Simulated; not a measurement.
AlN (rock salt, Fm-3m) at seven volumes, plane-wave PAW PBE, scaled uniformly. One row is withheld.

| V (Å³/atom) | P (GPa) | gap on the k-mesh (eV) |
|---|---|---|
| 7.672 | 28.64 | 5.15 |
| 7.925 | 17.63 | 5.04 |
| 8.178 | 8.15 | 4.73 |
| 8.431 | 0.00 | 4.44 |
| 8.684 | -7.01 | 4.16 |
| 8.937 | -13.05 | 3.90 |
| 9.190 | ? | ? |

Fit the shown pressures and predict the withheld one.

P = (3/2)B₀(x^(7/2) − x^(5/2))[1 + (3/4)(B′ − 4)(x − 1)] with x = (V₀/V)^(2/3). Least squares on the six rows gives V₀ = 8.431 Å³/atom, B₀ = 252 GPa, B′ = 3.98. At V = 9.190, x = 0.9442 and P = -18.30 GPa. The run itself gave -18.23 GPa.

Do the same for the gap.

A parabola in y = ln(V/V₀) gives E_g = 4.47 + (-9.2)y + (-17)y² eV; at y = 0.0862 that is 3.55 eV. The run gave 3.65 eV, so one smooth curve does not hold; the edges may move to other bands or points.

This is a known high-pressure phase of the composition, computed here at zero pressure and temperature. The cell was relaxed with PBE under the symmetry of its start; its stability against distortions is not shown here.

Potentials: the later of the program's two PAW sets.
